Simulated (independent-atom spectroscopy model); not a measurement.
# X-ray reflectivity of In₂O₃ / LiNbO₃ / MoS₂ / Si

Simulated: specular X-ray reflectivity by Parratt recursion with Névot-Croce roughness and Henke factors; no beam divergence or background; θ is the grazing angle of incidence, not 2θ. Photon energy 8047.8 eV; layers from the top.

```
 layer  density (g/cm³)  thickness (nm)  roughness of its top (nm)
 In₂O₃             6.82            56.1                       0.77
LiNbO₃              4.4            3.28                       0.84
  MoS₂             4.61            7.56                       0.91
    Si             2.33       substrate                       0.64
```

```csv
θ (°),log₁₀ R
0.06,-0.01
0.07,-0.01
0.08,-0.02
0.09,-0.02
0.1,-0.02
0.11,-0.02
0.12,-0.03
0.13,-0.03
0.14,-0.03
0.15,-0.03
0.16,-0.04
0.17,-0.04
0.18,-0.04
0.19,-0.05
0.2,-0.05
0.21,-0.05
0.22,-0.06
0.23,-0.06
0.24,-0.07
0.25,-0.07
0.26,-0.08
0.27,-0.09
0.28,-0.09
0.29,-0.10
0.3,-0.11
0.31,-0.13
0.32,-0.15
0.33,-0.17
0.34,-0.22
0.35,-0.29
0.36,-0.41
0.37,-0.55
0.38,-0.68
0.39,-0.83
0.4,-0.90
0.41,-0.94
0.42,-1.07
0.43,-1.26
0.44,-1.25
0.45,-1.19
```

The reflectivity stays below one half from 0.36° on. Away from its ends the grid shows 1 minimum deeper than 0.02 in log₁₀ R, and log₁₀ R is -1.2 at 0.45°.
